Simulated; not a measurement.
A plane-wave DFT run (scalar-relativistic PAW potentials unless the input names others): input and command.

```yaml
crystal:
  lattice:
    - [5.9892035725, 0.0, 0.0]
    - [-2.9946017862, 5.1868024422, 0.0]
    - [0.0, 0.0, 4.8100425009]
  atoms:
    - { symbol: Ti, position: [0.6666666667, 0.3333333333, 0.2692283351] }
    - { symbol: Ti, position: [0.3333333333, 0.6666666667, 0.7307716649] }
    - { symbol: Cd, position: [0.3329799873, 0.1703030282, 0.6920173775] }
    - { symbol: Cd, position: [0.8296969718, 0.1626769592, 0.6920173775] }
    - { symbol: Cd, position: [0.8373230408, 0.6670200127, 0.6920173775] }
    - { symbol: Cd, position: [0.6670200127, 0.8296969718, 0.3079826225] }
    - { symbol: Cd, position: [0.1703030282, 0.8373230408, 0.3079826225] }
    - { symbol: Cd, position: [0.1626769592, 0.3329799873, 0.3079826225] }
basis:
  ecutwfc: 420
kpoints:
  mp_grid: { grid: [6, 6, 6] }
hamiltonian:
  xc: pbe
scf:
  occupations: { method: gaussian, width: 0.1 }
  max_iter: 100
output:
  forces: true
  eigenvalues: true
  stress: true
magnetization:
  spin_polarized: 2.5
```

```bash
dft run input.yaml --threads 1 --pin off --max-ram 2560MiB --backend cpu --events-out ev --progress --plain --runs-dir out
```

What will the program do with this input?

The program refuses it, because of a value of the wrong type (magnetization.spin_polarized: not typed → 2.5). Without that key it is accepted.

Abridged log:
```
Error: YAML parse error: error: line 29 column 19: invalid boolean (strict mode expects true/false)
  --> <input>:29:19
   |
27 |   stress: true
28 | magnetization:
29 |   spin_polarized: 2.5
   |                   ^ invalid boolean (strict mode expects true/false)
```